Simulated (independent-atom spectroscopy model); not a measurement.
**X-ray reflectivity of Pt / WO₃ / AlAs / ZrO₂ / Al₂O₃**

Model calculation of the specular X-ray reflectivity by Parratt recursion with Névot-Croce roughness and Henke factors; no beam divergence or background; θ is the grazing angle of incidence, not 2θ. Photon energy 8047.8 eV; layers from the top.

```tsv
layer	density (g/cm³)	thickness (nm)	roughness of its top (nm)
Pt	20.8	8.97	0.54
WO₃	6.76	3.06	0.62
AlAs	3.54	41.6	0.4
ZrO₂	5.62	11.7	0.98
Al₂O₃	3.95	substrate	0.32
```

| θ (°) | log₁₀ R |
| --- | --- |
| 0.07 | -0.01 |
| 0.09 | -0.01 |
| 0.11 | -0.02 |
| 0.13 | -0.02 |
| 0.15 | -0.02 |
| 0.17 | -0.03 |
| 0.19 | -0.03 |
| 0.21 | -0.04 |
| 0.23 | -0.04 |
| 0.25 | -0.04 |
| 0.27 | -0.05 |
| 0.29 | -0.05 |
| 0.31 | -0.06 |
| 0.33 | -0.06 |
| 0.35 | -0.07 |
| 0.37 | -0.08 |
| 0.39 | -0.09 |
| 0.41 | -0.10 |
| 0.43 | -0.11 |
| 0.45 | -0.12 |
| 0.47 | -0.14 |
| 0.49 | -0.16 |
| 0.51 | -0.18 |
| 0.53 | -0.22 |
| 0.55 | -0.26 |
| 0.57 | -0.32 |
| 0.59 | -0.39 |
| 0.61 | -0.47 |
| 0.63 | -0.61 |
| 0.65 | -0.77 |
| 0.67 | -0.90 |
| 0.69 | -1.14 |
| 0.71 | -1.46 |
| 0.73 | -1.60 |
| 0.75 | -1.82 |
| 0.77 | -1.96 |
| 0.79 | -1.84 |
| 0.81 | -1.79 |
| 0.83 | -1.73 |
| 0.85 | -1.69 |
| 0.87 | -1.69 |
| 0.89 | -1.64 |
| 0.91 | -1.65 |
| 0.93 | -1.75 |
| 0.95 | -1.77 |
| 0.97 | -1.76 |
| 0.99 | -1.89 |
| 1.01 | -2.05 |
| 1.03 | -2.07 |
| 1.05 | -2.17 |
| 1.07 | -2.44 |
| 1.09 | -2.62 |
| 1.11 | -2.73 |
| 1.13 | -3.06 |
| 1.15 | -3.27 |
| 1.17 | -3.22 |
| 1.19 | -3.21 |
| 1.21 | -2.97 |
| 1.23 | -2.83 |
| 1.25 | -2.80 |

The reflectivity stays below one half from 0.57° on. Away from its ends the grid shows 2 minima deeper than 0.02 in log₁₀ R, and log₁₀ R is -2.8 at 1.25°. Above the critical angle this step would barely resolve the fastest fringes.
